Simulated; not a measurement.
A run. Input:

Input:
```yaml
crystal:
  lattice:
    - [4.1980670528, 0.0, 0.0]
    - [0.0, 4.1980670528, 0.0]
    - [0.0, 0.0, 4.1980670528]
  atoms:
    - { symbol: In, position: [0.0, 0.0, 0.0] }
    - { symbol: Mo, position: [0.0, 0.5, 0.5] }
    - { symbol: Mo, position: [0.5, 0.0, 0.5] }
    - { symbol: Mo, position: [0.5, 0.5, 0.0] }
    - { symbol: C, position: [0.5, 0.5, 0.5] }
kpoints:
  mp_grid: { grid: [10, 10, 10] }
hamiltonian:
  xc: r2scan
  pseudopotentials: { paw: { folder: ./paw }, kind: paw }
scf:
  occupations: { method: gaussian, width: 0.05 }
relax:
  f_tol: 0.002
  max_steps: 60
  cell: { stress_tol: 0.015 }
output: { eigenvalues: true }
```

Output (shortened):

```
Pseudopotential: In, paw, valence charge 13
Pseudopotential: Mo, paw, valence charge 14
Pseudopotential: C, paw, valence charge 4
Functional definition: r2SCAN
Crystal: 5 atoms, lattice volume = 73.986 Å³
Basis set: ecut = 500 eV, 1863 PW (Γ), exchange–correlation on 128×128×128 points (64 copies of the dense FFT grid, shifted against one another)
Bands: 36, of which v1, the nominal top of the filled ones, is band 30 counted from 1 (29 counted from 0)
Symmetry: 48 space group operations
Space group: Pm-3m (ITA 221), of the structure as read, at distance tolerance 4.2e-5 Å
k-points: 56 of 1000
SCF iter   1: F=—  HF=-20770.251794 eV  |F-HF|=—  |Δ(HF+E_count)|=         —  Δρ=1.31e-1  dr2=1.85e1  dr2_τ=1.29e0  ethr=3.10e-3  ⟨swp⟩=6.0  Hψ=7336  notcnv=0
preconditioner: auto → Kerker (q_TF=auto, 2.627 Å⁻¹)
SCF iter   2: F=—  HF=-20765.831275 eV  |F-HF|=—  |Δ(HF+E_count)|=    4.42e0  Δρ=4.81e-2  dr2=2.14e0  dr2_τ=3.50e-1  ethr=3.10e-3  ⟨swp⟩=2.9  Hψ=4377  notcnv=0  defer=86
SCF iter   3: F=—  HF=-20765.537257 eV  |F-HF|=—  |Δ(HF+E_count)|=   2.94e-1  Δρ=1.69e-2  dr2=1.18e-1  dr2_τ=1.02e-2  ethr=3.10e-3  ⟨swp⟩=2.1  Hψ=3390  notcnv=0  defer=88
SCF iter   4: F=—  HF=-20765.580409 eV  |F-HF|=—  |Δ(HF+E_count)|=   4.32e-2  Δρ=2.99e-3  dr2=7.53e-3  dr2_τ=2.35e-4  ethr=2.01e-4  ⟨swp⟩=2.0  Hψ=2905  notcnv=0  defer=91
SCF iter   5: F=—  HF=-20765.581744 eV  |F-HF|=—  |Δ(HF+E_count)|=   1.34e-3  Δρ=6.77e-4  dr2=2.62e-4  dr2_τ=3.79e-5  ethr=1.28e-5  ⟨swp⟩=2.0  Hψ=2679  notcnv=0  defer=91
SCF iter   6: F=—  HF=-20765.582062 eV  |F-HF|=—  |Δ(HF+E_count)|=   3.18e-4  Δρ=1.98e-4  dr2=3.19e-5  dr2_τ=6.19e-7  ethr=4.45e-7  ⟨swp⟩=2.0  Hψ=3350  notcnv=0  defer=91
SCF iter   7: F=—  HF=-20765.582081 eV  |F-HF|=—  |Δ(HF+E_count)|=   1.87e-5  Δρ=6.64e-5  dr2=2.61e-6  dr2_τ=1.60e-7  ethr=5.41e-8  ⟨swp⟩=2.0  Hψ=2983  notcnv=0  defer=91
SCF iter   8: F=—  HF=-20765.582082 eV  |F-HF|=—  |Δ(HF+E_count)|=   1.23e-6  Δρ=2.19e-5  dr2=3.94e-7  dr2_τ=1.67e-8  ethr=4.42e-9  ⟨swp⟩=2.0  Hψ=2868  notcnv=0  defer=91
SCF iter   9: F=-20765.582082 eV  HF=-20765.582082 eV  |F-HF|=3.23e-9  |Δ(HF+E_count)|=   7.37e-8  Δρ=4.72e-6  dr2=1.38e-8  dr2_τ=8.23e-10  ethr=1.69e-10  ⟨swp⟩=10.8  Hψ=8356  notcnv=0
SCF 1 converged in 9 iterations: F = -20765.582082 eV  dr2 = 1.38e-8
relax step   1: F+E_penalty+E_count = -20765.58208221 eV  Δ(F+E_penalty+E_count) = +0.000e0 eV  max|allowed force component| = 0.0 eV/Å  Δτ_max = 0.0000 Å  P = +0.067 GPa  Ω = 73.986 Å³  (9 SCF iters, dr2 threshold 1.00e-7 eV, accepted)
Crystal: 5 atoms, lattice volume = 74.025 Å³
iter 1 solved again at ethr=1.57e-8 eV; its pass at ethr=3.10e-3 eV (dr2=9.23e-6 eV) is discarded
SCF iter   1: F=—  HF=-20765.582051 eV  |F-HF|=—  |Δ(HF+E_count)|=         —  Δρ=7.83e-5  dr2=7.20e-6  dr2_τ=1.52e-5  ethr=1.57e-8  ⟨swp⟩=2.0  Hψ=9558  notcnv=0
preconditioner: auto → Kerker (q_TF=auto, 2.627 Å⁻¹)
SCF iter   2: F=—  HF=-20765.582075 eV  |F-HF|=—  |Δ(HF+E_count)|=   2.45e-5  Δρ=3.40e-5  dr2=1.41e-6  dr2_τ=1.15e-7  ethr=1.22e-8  ⟨swp⟩=2.0  Hψ=3522  notcnv=0
SCF iter   3: F=—  HF=-20765.582075 eV  |F-HF|=—  |Δ(HF+E_count)|=   1.39e-7  Δρ=9.51e-6  dr2=5.61e-8  dr2_τ=1.41e-8  ethr=2.39e-9  ⟨swp⟩=2.0  Hψ=2658  notcnv=0
SCF iter   4: F=—  HF=-20765.582075 eV  |F-HF|=—  |Δ(HF+E_count)|=   1.64e-8  Δρ=4.17e-6  dr2=1.49e-8  dr2_τ=6.45e-10  ethr=1.92e-11  ⟨swp⟩=4.7  Hψ=6305  notcnv=0
SCF iter   5: F=-20765.582075 eV  HF=-20765.582075 eV  |F-HF|=3.64e-11  |Δ(HF+E_count)|=   2.25e-9  Δρ=7.60e-7  dr2=3.44e-10  dr2_τ=4.16e-11  ethr=1.92e-11  ⟨swp⟩=4.1  Hψ=6255  notcnv=0
SCF 2 converged in 5 iterations: F = -20765.582075 eV  dr2 = 3.44e-10
relax step   2: F+E_penalty+E_count = -20765.58207524 eV  Δ(F+E_penalty+E_count) = +6.975e-6 eV  max|allowed force component| = 0.0 eV/Å  Δτ_max = 0.0000 Å  P = -0.058 GPa  Ω = 74.025 Å³  energy of the carried Pulay correction = -8.071e-6 eV  (5 SCF iters, …
Crystal: 5 atoms, lattice volume = 74.007 Å³
iter 1 solved again at ethr=3.43e-9 eV; its pass at ethr=3.10e-3 eV (dr2=2.02e-6 eV) is discarded
SCF iter   1: F=—  HF=-20765.582077 eV  |F-HF|=—  |Δ(HF+E_count)|=         —  Δρ=3.69e-5  dr2=1.58e-6  dr2_τ=3.28e-6  ethr=3.43e-9  ⟨swp⟩=2.0  Hψ=9560  notcnv=0
preconditioner: auto → Kerker (q_TF=auto, 2.627 Å⁻¹)
SCF iter   2: F=—  HF=-20765.582082 eV  |F-HF|=—  |Δ(HF+E_count)|=   5.26e-6  Δρ=1.59e-5  dr2=2.97e-7  dr2_τ=2.56e-8  ethr=2.67e-9  ⟨swp⟩=2.0  Hψ=3511  notcnv=0
SCF iter   3: F=—  HF=-20765.582082 eV  |F-HF|=—  |Δ(HF+E_count)|=   3.02e-8  Δρ=4.28e-6  dr2=9.83e-9  dr2_τ=3.02e-9  ethr=5.03e-10  ⟨swp⟩=2.0  Hψ=2657  notcnv=0
SCF iter   4: F=-20765.582082 eV  HF=-20765.582082 eV  |F-HF|=4.58e-10  |Δ(HF+E_count)|=   3.28e-9  Δρ=1.82e-6  dr2=2.50e-9  dr2_τ=1.31e-10  ethr=1.44e-11  ⟨swp⟩=4.0  Hψ=6216  notcnv=0
SCF 3 converged in 4 iterations: F = -20765.582082 eV  dr2 = 2.50e-9
relax step   3: F+E_penalty+E_count = -20765.58208231 eV  Δ(F+E_penalty+E_count) = -7.073e-6 eV  max|allowed force component| = 0.0 eV/Å  Δτ_max = 0.0000 Å  P =  0.000 GPa  Ω = 74.007 Å³  energy of the carried Pulay correction = -4.327e-6 eV  (4 SCF iters, …
Crystal: 5 atoms, lattice volume = 74.007 Å³
iter 1 solved again at ethr=3.81e-8 eV; its pass at ethr=3.10e-3 eV (dr2=2.25e-5 eV) is discarded
SCF iter   1: F=—  HF=-20765.582091 eV  |F-HF|=—  |Δ(HF+E_count)|=         —  Δρ=1.99e-6  dr2=2.41e-9  dr2_τ=5.98e-10  ethr=3.81e-8  ⟨swp⟩=3.9  Hψ=13317  notcnv=0
preconditioner: auto → Kerker (q_TF=auto, 2.627 Å⁻¹)
SCF iter   2: F=—  HF=-20765.582089 eV  |F-HF|=—  |Δ(HF+E_count)|=   2.24e-6  Δρ=1.38e-6  dr2=1.13e-9  dr2_τ=8.67e-11  ethr=4.08e-12  ⟨swp⟩=3.0  Hψ=4096  notcnv=0
SCF iter   3: F=—  HF=-20765.582089 eV  |F-HF|=—  |Δ(HF+E_count)|=  2.18e-10  Δρ=3.02e-7  dr2=3.86e-11  dr2_τ=2.89e-11  ethr=1.91e-12  ⟨swp⟩=2.0  Hψ=2697  notcnv=0
SCF iter   4: F=—  HF=-20765.582089 eV  |F-HF|=—  |Δ(HF+E_count)|=  7.28e-12  Δρ=1.33e-7  dr2=4.96e-12  dr2_τ=1.56e-12  ethr=1.00e-12  ⟨swp⟩=1.0  Hψ=2016  notcnv=0
SCF iter   5: F=-20765.582089 eV  HF=-20765.582089 eV  |F-HF|=7.28e-12  |Δ(HF+E_count)|=    0.00e0  Δρ=3.35e-8  dr2=1.23e-12  dr2_τ=2.05e-13  ethr=1.00e-12  ⟨swp⟩=5.2  Hψ=7840  notcnv=0
SCF 4 converged in 5 iterations: F = -20765.582089 eV  dr2 = 1.23e-12
relax step   4: F+E_penalty+E_count = -20765.58208864 eV  Δ(F+E_penalty+E_count) = -6.331e-6 eV  max|allowed force component| = 0.0 eV/Å  Δτ_max = 0.0000 Å  P =  0.000 GPa  Ω = 74.007 Å³  stress off target by 6.23e-5 GPa  SCF on the basis re-selected at this …
basis re-selected at this cell: Δ(F+E_penalty+E_count) = -6.331e-6 eV, ΔP = +0.000 GPa vs the last step
the relaxation is at rest under the 48 symmetry operations that the run kept from its start: a minimum is not shown …
SCF converged after 5 iterations
Stability not checked: this state was not tested for a lower state beside it, because too few of the mixer's solves of this state at the end of the SCF gave a …
Free energy (F): -20765.582089 eV
Harris-Foulkes:  -20765.582089 eV  (|F-HF|=7.28e-12)
Internal energy: -20765.577794 eV  (E = F + TS)
E sigma→0 (E₀):  -20765.579941 eV
Entropy (-TS):   -0.004294 eV (-0.859 meV/atom)
Fermi energy:    18.031848 eV
--- Per-component energies (eV) ---
  E_band       = -218.156978
  E_kinetic    = 1570.676817
  E_local      = -3420.017837  (includes V_loc(G=0)·N_el)
  E_nonlocal   = 796.207371
  E_hartree    = 1225.163919
  E_xc         = -689.999035
  E_vxc        = -894.422049  (∫ρ·V_xc dr)
  E_paw        = -14022.867333  (= ΣΔE_a)
  E_vpaw       = -780.011711  (= ΣTr[D̂ρ^β])
  E_aug_tail   = -0.000033  (compensation charges beyond the density's cutoff)
  E_vtau       = 59.082608  (kinetic-family band-sum trace: ∫τ·v_τ [+ j·A + Jᵃ·Aᵃ] dr)
  E_ewald      = -6225.018837
  E_core_change = 0.277173  (= ΣΔE_core)
  E_smearing   = -0.004294  (= −TS)
  E_closure    = 0.000000  (closes the sum)
  Σ components = -20765.582089   (vs F -20765.582089, Δ=0.00e0)
  [band-id]    e_kinetic+e_local+e_nonlocal+2·e_hartree+e_vxc+e_vpaw+e_augmentation_tail+e_vtau = -218.156994   (vs E_band -218.156978, Δ=-1.65e-5)
--- Forces (eV/Å), atoms counted from 1 ---
  atom   1  In     0.00000000     0.00000000     0.00000000
  atom   2  Mo     0.00000000     0.00000000     0.00000000
  atom   3  Mo     0.00000000     0.00000000     0.00000000
  atom   4  Mo     0.00000000     0.00000000     0.00000000
  atom   5  C      0.00000000     0.00000000     0.00000000
  max |Σ_I F_I| component: 0.0 eV/Å
--- Stress (GPa, compression-positive) ---
       -0.000062       0.000000       0.000000
        0.000000      -0.000062       0.000000
        0.000000       0.000000      -0.000062
  P = ⅓ Tr σ = -0.0001 GPa (-0.001 kbar)
--- Band table (eV; the first three rows and the last of 56) ---
  k-point 0: bands = ["-45.0283", "-44.8805", "-44.8805", "-18.6806", "-18.6806", "-18.6806", "-18.2303", "-18.2303", "-18.2303", "-18.0423", "-18.0423", "-18.0423", "3.1346", "3.1346", "3.1517", "3.1517", "3.1517", "4.1163", "9.3010", "14.4649", "14.4649", …
  k-point 1: bands = ["-45.0251", "-44.8837", "-44.8805", "-18.6720", "-18.6720", "-18.6670", "-18.2331", "-18.2331", "-18.2315", "-18.0600", "-18.0487", "-18.0487", "3.1385", "3.1432", "3.1525", "3.1559", "3.1559", "4.2031", "9.3956", "14.4444", "14.4444", …
  k-point 2: bands = ["-45.0159", "-44.8930", "-44.8804", "-18.6482", "-18.6482", "-18.6272", "-18.2422", "-18.2422", "-18.2347", "-18.1106", "-18.0652", "-18.0652", "3.1488", "3.1548", "3.1659", "3.1669", "3.1669", "4.4452", "9.6679", "14.0174", "14.4011", …
  k-point 55: bands = ["-44.9292", "-44.9292", "-44.9292", "-19.0501", "-18.5562", "-18.5562", "-18.5562", "-18.0669", "-18.0669", "-18.0269", "-18.0269", "-18.0269", "3.1278", "3.1278", "3.1278", "3.2600", "3.2600", "7.8223", "10.8554", "10.8554", "10.8554", …
--- Relaxed structure (3 steps of the walk, 3 accepted, 1 SCFs on fresh bases) ---
  F+E_penalty+E_count = -20765.58208864 eV   max|allowed force component| = 0.0 eV/Å   (the final SCF, on the basis selected at the relaxed cell)
  cell:  # Å, volume = 74.0069 Å³
    - [4.1984663440648085, 0.0, 0.0]
    - [0.0, 4.1984663440648085, 0.0]
    - [0.0, 0.0, 4.1984663440648085]
  atoms:
    - { symbol: In, position: [0.0, 0.0, 0.0] }
    - { symbol: Mo, position: [0.0, 0.5, 0.5] }
    - { symbol: Mo, position: [0.5, 0.0, 0.5] }
    - { symbol: Mo, position: [0.5, 0.5, 0.0] }
    - { symbol: C, position: [0.5, 0.5, 0.5] }
```

Cost: around 50 core-seconds (rough) on shared cores.

The start of the workflow was typed in or built on a structure type; neither database checked (COD, Materials Project) lists it. Whether it is the stable phase at ambient conditions was not checked. The r²SCAN relaxation kept the symmetry of its start; its stability against distortions is not shown here. No spin polarisation was allowed. Its formation energy is positive at this level, so the cell may be metastable or incomplete. Scalar-relativistic: spin–orbit coupling is off unless named, which matters more the heavier the elements.

Potentials: the earlier of the program's two PAW sets. The files were generated under PBE; for other functionals the program regenerates the frozen cores, and for LDA and PBEsol the local potential too.

The program is a plane-wave DFT code.
